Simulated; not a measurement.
With HSE06 (plane waves, PAW), InAs in the hexagonal phase (P6_3mc; In on 2a, In on 2b, As on 2a, As on 2b) relaxes to a = 4.316 Å, c = 14.123 Å. In on 2a has 4 nearest neighbours from 2.64 Å (tetrahedral); In on 2b has 4 nearest neighbours from 2.64 Å (tetrahedral); As on 2a has 4 nearest neighbours from 2.64 Å (tetrahedral); As on 2b has 4 nearest neighbours from 2.64 Å (tetrahedral).

It is gapped at this level: 0.38 eV (direct). The valence maximum lies at Γ and the conduction minimum at Γ.

The bulk modulus is 57.8 GPa. Bader charges are In +0.85 to +0.86, As -0.86 to -0.85 e.

A made-up cell: these elements were put on the sites of a structure type; the Crystallography Open Database copy checked does not list it. It is not the phase usual at ambient conditions (space group No. 216). Symmetry was held in the HSE06 relaxation; its stability against distortions is not shown here. The hybrid was solved on a coarse mesh, the path and, where they were found, the r²SCAN edge points; its band edges are the extreme levels among these. Spin–orbit coupling is left out wherever it is not named.

Potentials: the later of the program's two PAW sets.
